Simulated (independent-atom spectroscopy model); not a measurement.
Angle-resolved photoemission from 2.4 nm CaF₂ on Al₂O₃

Calculated: angle-resolved photoelectron peak ratio of a uniform film on a substrate, with effective attenuation lengths from TPP-2M inelastic mean free paths (nominal band gaps) corrected for elastic scattering by the single-scattering albedo, Dirac-Hartree-Slater cross sections, magic-angle geometry in the dipole approximation. Angles are from the surface normal. Film CaF₂ (2.98 g/cm³) on Al₂O₃ (3.95 g/cm³), photon energy 1486.7 eV, peaks F 1s (film) and O 1s (substrate).

Attenuation lengths: 2.14 nm for the film peak in the film, 2.48 nm for the substrate peak in the film and 2.06 nm in the substrate.

The ratio is R = R∞·[1 − exp(−d/(L_f cos θ))]/exp(−d/(L_s cos θ)), with L_f and L_s the first two lengths and R∞ = 1.037 the ratio of the bulk signals, which holds the third.

```
emission angle (°)  film/substrate ratio
                 0                  1.84
                10                  1.88
                20                  2.02
                30                  2.30
                40                  2.82
                45                  3.24
                50                  3.85
                55                  4.81
```
